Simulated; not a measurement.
LiCl: a jump of Mg

These are results of DFT PBE, scalar-relativistic, plane waves, PAW, not measurements. (420 eV cutoff, 2×2×2 k-mesh, Gaussian smearing of 0.02 eV, no spin polarisation)

Host crystal, relaxed:

```cif
data_structure
_symmetry_space_group_name_H-M 'P 1'
_symmetry_Int_Tables_number 1
_cell_length_a 3.6408
_cell_length_b 3.6408
_cell_length_c 3.6408
_cell_angle_alpha 60.000
_cell_angle_beta 60.000
_cell_angle_gamma 60.000
_cell_volume 34.13
loop_
_atom_site_label
_atom_site_type_symbol
_atom_site_fract_x
_atom_site_fract_y
_atom_site_fract_z
_atom_site_occupancy
Li1 Li 0.00000 0.00000 0.00000 1
Cl1 Cl 0.50000 0.50000 0.50000 1
```

In a supercell of 16 host sites with charge +2, interstitial Mg hops to an equivalent place, moving 2.54 Å between the relaxed ends. Climbing-image nudged elastic band at fixed cell with images 0 (start) to 6 (end), the path measured over all atoms, converged to 0.05 eV/Å; the order of the saddle wasn't checked, and the small cell leaves errors of about a tenth of an eV.

Supercell rows in host cell vectors: 0 -2 2; 0 0 2; -2 0 2. Mg was set at (0.250, 0.250, 0.250) of the host cell.

At the relaxed start Mg has 4 Cl at 2.30 Å, 4 Li at 2.71 Å.

What barrier does the band give, and what surrounds the atom at the top?

0.49 eV at image 3, where Mg has 2 Cl at 2.23 Å, 2 Li at 2.52 Å, 4 Cl at 2.73 Å.

Cost: 1 run of about 3.4 core-minutes, on Arm Neoverse V1 (shared hosts).